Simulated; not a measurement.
Given:

CuCl:
```
CuCl
1.0
    3.81879     0.00000     0.00000
   -1.90940     3.30717     0.00000
    0.00000     0.00000     6.32031
Cu Cl
2 2
Cartesian
  0.00000   2.20478   0.05029
  1.90940   1.10239   3.21045
  0.00000   2.20478   2.38303
  1.90940   1.10239   5.54318
```

This is the PBE-relaxed structure. Cartesian axes are those of the cell as given.

Problem. All from PBE (plane waves, PAW), unless another level is named. Predict the hole effective mass, band 1 of 2 at the edge.

Solution. 3.5 along x, 2.3 along z (mₑ).

Problem. Next, the formation energy from the elements (no fitted shifts)?

Solution. -0.38 eV/atom.

Problem. Next, the weight of the valence-edge state by species (Voronoi cells)?

Solution. Cu 78 %, Cl 22 %.

Space group P6_3mc (wurtzite). The workflow started from an entry of the Crystallography Open Database (COD), which files this formula under 2 space groups. It is not the phase usual at ambient conditions (space group No. 216). The PBE relaxation kept the symmetry of its start; whether a distortion lowers the energy is not shown. No spin polarisation was allowed. The references are the lowest solids computed at this level, not always the standard phases (solids in place of the gases).

Potentials: the later of the program's two PAW sets.

Edges and masses are those of Kohn–Sham bands, whose gap is no quasiparticle gap.
